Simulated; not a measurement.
An input:

Input:
```yaml
crystal:
  lattice:
    - [2.9178541806, 0.0, 0.0]
    - [0.0, 2.9178541806, 0.0]
    - [0.0, 0.0, 2.9178541806]
  atoms:
    - { symbol: Zn, position: [0.5, 0.5, 0.5] }
    - { symbol: Cu, position: [0.0, 0.0, 0.0] }
kpoints:
  mp_grid: { grid: [14, 14, 14] }
hamiltonian:
  xc: r2scan
  pseudopotentials: { kind: paw }
scf:
  occupations: { method: gaussian, width: 0.1 }
relax:
  f_tol: 0.01
  max_steps: 60
  cell: { stress_tol: 0.015 }
output: { eigenvalues: true }
```

Question: How many symmetry operations and irreducible k-points will the run report?

Answer: 48 operations, 120 of 2744 k-points.

Question: With a cutoff of 500 eV, how many plane waves at Γ?

Answer: 619.

It took roughly 40 core-seconds on shared server cores.

Space group Pm-3m (CsCl type). The cell was relaxed with r²SCAN under the symmetry of its start. The run is not spin-polarised.

Potentials: the later of the program's two PAW sets.

The program is a plane-wave DFT code.
